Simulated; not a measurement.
TeW (CsCl type, space group No. 221) at seven volumes, the unnamed program at the PBEsol level (PAW), scaled uniformly. One row is withheld.

```
V (Å³/atom)  P (GPa)
-----------  -------
16.359         22.62
16.899         13.72
17.438          6.26
17.977          0.00
18.517             ?
19.056         -9.78
19.595        -13.57
```

Q: Fit the shown pressures and predict the withheld one.

A: Third-order Birch–Murnaghan: P = (3/2)B₀(x^(7/2) − x^(5/2))[1 + (3/4)(B′ − 4)(x − 1)] with x = (V₀/V)^(2/3). Least squares on the six rows gives V₀ = 17.976 Å³/atom, B₀ = 192.3 GPa, B′ = 4.68. At V = 18.517, x = 0.9804 and P = -5.32 GPa. The run itself gave -5.29 GPa.

Space group Pm-3m (CsCl type). The cell is a constructed one: a structure type filled with these elements; neither database checked (COD, Materials Project) lists it. Whether it is the stable phase at ambient conditions was not checked. The cell was relaxed with PBEsol under the symmetry of its start; whether a distortion lowers the energy is not shown. The run is not spin-polarised. Spin–orbit coupling is left out wherever it is not named.

Potentials: the earlier of the program's two PAW sets. The files were generated under PBE; for other functionals the program regenerates the frozen cores, and for LDA and PBEsol the local potential too.
